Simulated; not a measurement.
# Na2H10SO5: ²³Na NMR of the central transition

Cell: a Materials Project structure (computed, not necessarily an observed phase).

```xyz
36
Lattice="3.2420 -6.3177 0.0000 3.2420 6.3177 0.0000 0.0000 0.0000 8.7098" Properties=species:S:1:pos:R:3 pbc="T T T"
Na    0.0000    0.0000    0.0000
Na    3.2420   -0.5465    6.5324
Na    3.2420    0.5465    2.1775
Na    0.0000    0.0000    4.3549
H     5.2565    2.3246    3.3024
H     4.3444   -1.8823    0.1826
H     4.3444    1.8823    8.5272
H     2.1395    1.8823    4.5375
H     2.1395    1.8823    8.5272
H     2.1395   -1.8823    0.1826
H     4.3444   -1.8823    4.1723
H     4.3444    1.8823    4.5375
H     5.2565   -2.3246    7.6573
H     5.2565    2.3246    1.0525
H     1.2274    2.3246    3.3024
H     1.2274   -2.3246    5.4074
H     1.2274    2.3246    1.0525
H     1.2274   -2.3246    7.6573
H     2.4447   -4.5730    6.5324
H     5.2565   -2.3246    5.4074
H     4.0392    4.5730    2.1775
H     4.0392   -4.5730    6.5324
H     2.4447    4.5730    2.1775
H     2.1395   -1.8823    4.1723
S     3.2420   -2.3995    2.1775
S     3.2420    2.3995    6.5324
O     4.7889   -1.5474    8.0691
O     4.7889    1.5474    0.6407
O     1.6951    1.5474    3.7142
O     1.6951   -1.5474    4.9956
O     1.6951    1.5474    0.6407
O     1.6951   -1.5474    8.0691
O     4.7889   -1.5474    4.9956
O     4.7889    1.5474    3.7142
O     3.2420   -5.1559    6.5324
O     3.2420    5.1559    2.1775
```

Atom numbers follow the list; atoms alike are taken as one site, whose name carries the number of the first.

The numbers come from a DFT calculation (r2SCAN, plane waves and PAW, scalar-relativistic, 500 eV cutoff, Γ-centred 4×4×3 k-points, Fermi–Dirac smearing 0.02 eV).

²³Na has I = 3/2 and Q = 104.0 mb (Pyykkö 2018); at 14.1 T its Larmor frequency is ν₀ = 158.9 MHz. Only the quadrupole interaction is simulated: positions count from each site's isotropic chemical shift, and J coupling is left out, as are shift anisotropy and dipolar coupling, which fast spinning averages.

Question: What does the ²³Na spectrum (fast magic-angle spinning) show for each site?

Answer: 

| site | first shell | C_Q (MHz) | η | P_Q (MHz) | δ_QIS (ppm) | breadth (kHz) |
| --- | --- | --- | --- | --- | --- | --- |
| Na1 | 6 O at 2.38–2.47 Å | 1.60 | 0.24 | 1.61 | -2.58 | 0.930 |
| Na2 | 4 O at 2.40 Å, 1 S at 2.95 Å | 0.254 | 0.44 | 0.262 | -0.0682 | 0.0251 |

δ_QIS = −(ν_Q²/30ν₀²)[I(I+1) − 3/4](1 + η²/3) × 10⁶ ppm with ν_Q = 3|C_Q|/[2I(2I−1)]; it falls as 1/B₀² in ppm, and the breadth as 1/B₀ in kHz.

The largest force is 0.5 eV/Å, so the atoms aren't at the calculated equilibrium and relaxing them would move these values.

A run of the calculation behind this (36 atoms in its input) took 96 s on one thread of Arm Neoverse V1. Launch command: `dft run input.yaml --threads 1 --pin off --max-ram 2560MiB --backend cpu --events-out ev --progress --plain --runs-dir out`. The host was shared, and the program was a development build.
